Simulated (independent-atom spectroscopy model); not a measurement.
K₂SnH₆O₆: X-ray fluorescence

Material: K₂SnH₆O₆, density 3.137 g/cm³ (from a cell in the Crystallography Open Database). Simulated primary fluorescence of a thick homogeneous sample (Sherman equation, xraylib cascade cross sections); no secondary enhancement or detector response. Only a fixed set of main lines is modelled (Kα, Kβ; from Sc Lℓ, Lη, Lα, Lβ1-4,6,15, Lγ1-3; from Gd Mα and Mβ, which are rough), and Siegbahn partners within 80 eV are merged at their weighted mean. Lines under 1 keV or 0.3 % are left out.

Input settings:

```yaml
task: "xrf"
elements: ["K", "Sn", "H", "O"]
counts: [2, 1, 6, 6]
density: 3.137   # g/cm^3
photon_energy: 22.163   # keV
incidence_angle: 60   # deg
take_off_angle: 40   # deg
```

Conditions: 22.163 keV photons, incidence 60°, take-off 40° from the surface.

```
energy (keV)  assignment  relative intensity  depth (μm)
       3.045       Sn Lℓ                 1.9         5.6
       3.272       Sn Lη                0.82         6.8
       3.313     K Kα1,2               100.0         7.0
       3.443    Sn Lα1,2                70.8         7.7
       3.590     K Kβ1,3                14.2         8.6
       3.663      Sn Lβ1                17.4         4.1
       3.734    Sn Lβ3,4                18.0         4.3
       3.792      Sn Lβ6                0.31         4.5
       3.905   Sn Lβ2,15                 5.3         4.9
       4.132      Sn Lγ1                 1.7         3.4
       4.376    Sn Lγ2,3                 2.7         3.3
```

The depth is the 1/e sampling depth of each line in this geometry.

Question: How do the shares of the listed intensity compare with the atomic fractions?

Answer: Sn: 51.0 % of the intensity, 6.7 % of the atoms; K: 49.0 % of the intensity, 13.3 % of the atoms. Excitation, fluorescence yield and absorption in the matrix differ from line to line. No peak is listed for H, O (not excited, outside the range or under the cut).
